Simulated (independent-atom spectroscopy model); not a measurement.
Data sheet for P₄S₅ from an independent-atom model

Density 2.013 g/cm³ (from a DFT-relaxed cell); formula mass 284 g/mol; mass fractions P 43.6 %, S 56.4 %.

**X-ray optical constants.** Calculated from Henke scattering factors for independent atoms, n = 1 − δ + iβ; rough below about 100 eV and near edges. The attenuation length counts photoabsorption alone, and no critical angle is given where β exceeds 0.3 δ.

| hν (eV) | δ | β | attenuation length (μm) | critical angle (°) |
| --- | --- | --- | --- | --- |
| 91.84 | 1.325e-02 | 2.911e-03 | 0.369 | 9.33 |
| 123 | 4.264e-03 | 1.406e-03 | 0.571 | – |
| 183.3 | 2.878e-03 | 7.681e-03 | 0.0701 | – |
| 392.4 | 2.330e-03 | 1.164e-03 | 0.216 | – |
| 524.9 | 1.411e-03 | 4.513e-04 | 0.416 | – |
| 661 | 9.083e-04 | 2.035e-04 | 0.733 | 2.44 |
| 1240 | 2.511e-04 | 2.051e-05 | 3.88 | 1.28 |
| 6403.8 | 1.028e-05 | 4.928e-07 | 31.3 | 0.260 |
| 6930.3 | 8.771e-06 | 3.637e-07 | 39.1 | 0.240 |
| 8047.8 | 6.486e-06 | 2.042e-07 | 60.0 | 0.206 |
| 9010 | 5.163e-06 | 1.317e-07 | 83.2 | 0.184 |

The total electron density is 0.597 per Å³.

**X-ray fluorescence.** Calculated with the Sherman equation for a thick sample under monochromatic light: primary fluorescence only, ideal detector. Only a fixed set of main lines is modelled (Kα, Kβ; from Sc Lℓ, Lη, Lα, Lβ1-4,6,15, Lγ1-3; from Gd Mα and Mβ, which are rough), and Siegbahn partners within 80 eV are merged at their weighted mean. Lines under 1 keV or 0.3 % are left out.

Conditions: 22.163 keV photons, incidence 60°, take-off 40° from the surface.

```
energy (keV)  assignment  relative intensity  depth (μm)
       2.010     P Kα1,2               100.0         9.2
       2.136     P Kβ1,3                 5.2          11
       2.307     S Kα1,2                65.9         3.0
       2.464     S Kβ1,3                 4.8         3.5
```

The depth is the 1/e sampling depth of each line in this geometry.

**Core-loss edges.** Simulated for a thin specimen: atoms × partial cross section (first Born approximation, Dirac-Hartree-Slater continuum), single scattering, no white lines or giant resonances. The tabulated P 2p energy lies about 5 eV above that of elemental phosphorus, near the values of phosphates. Listed are K, p, d and f edges from 35 to 3200 eV; where a pair is split by more than 0.35 of the window only the lower edge is given, and overlap of windows is ignored.

Conditions: 80 keV beam, collection semi-angle 10 mrad, window 50 eV.

```tsv
edge (eV)	assignment	relative intensity	cross section (b)
135	P L2,3	100.0	53200
162	S L2,3	90.0	38300
```

**Electron-excited X-ray lines.** Simulated for a thin foil from relativistic binary-encounter-Bethe cross sections with tabulated yields, Coster-Kronig feeding and branching; no absorption or detector response. Only a fixed set of main lines is modelled (Kα, Kβ; from Sc Lℓ, Lη, Lα, Lβ1-4,6,15, Lγ1-3; from Gd Mα and Mβ, which are rough), and Siegbahn partners within 80 eV are merged at their weighted mean. Lines under 0.5 % are left out.

Conditions: 200 keV beam, spectrum up to 20 keV.

Peaks as energy (keV) (assignment, relative intensity): 2.010 (P Kα1,2, 77.1), 2.136 (P Kβ1,3, 3.4), 2.307 (S Kα1,2, 100.0), 2.464 (S Kβ1,3, 6.2).
